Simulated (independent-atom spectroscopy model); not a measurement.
Model calculation of the angle-resolved photoelectron peak ratio of a uniform film on a substrate, with effective attenuation lengths from TPP-2M inelastic mean free paths (nominal band gaps) corrected for elastic scattering by the single-scattering albedo, Dirac-Hartree-Slater cross sections, magic-angle geometry in the dipole approximation. Angles are from the surface normal. Film Ag (9.56 g/cm³) on Si (2.33 g/cm³), photon energy 1486.7 eV, peaks Ag 3d5/2 (film) and Si 2s (substrate).

Attenuation lengths: 1.32 nm for the film peak in the film, 1.53 nm for the substrate peak in the film and 2.75 nm in the substrate.

Q: The model is R = R∞·[1 − exp(−d/(L_f cos θ))]/exp(−d/(L_s cos θ)), with L_f and L_s the lengths of the film and substrate peaks in the film, and R∞ = 5.624 the ratio of the two bulk signals. How thick is the film?

| emission angle (°) | film/substrate ratio |
| --- | --- |
| 0 | 2.46 |
| 10 | 2.51 |
| 20 | 2.65 |
| 30 | 2.91 |
| 40 | 3.37 |
| 45 | 3.71 |
| 50 | 4.17 |
| 55 | 4.81 |

A: d = 0.50 nm. At normal emission 1 − exp(−d/L_f) = 0.316 and exp(−d/L_s) = 0.721, which gives R ≈ 2.46.
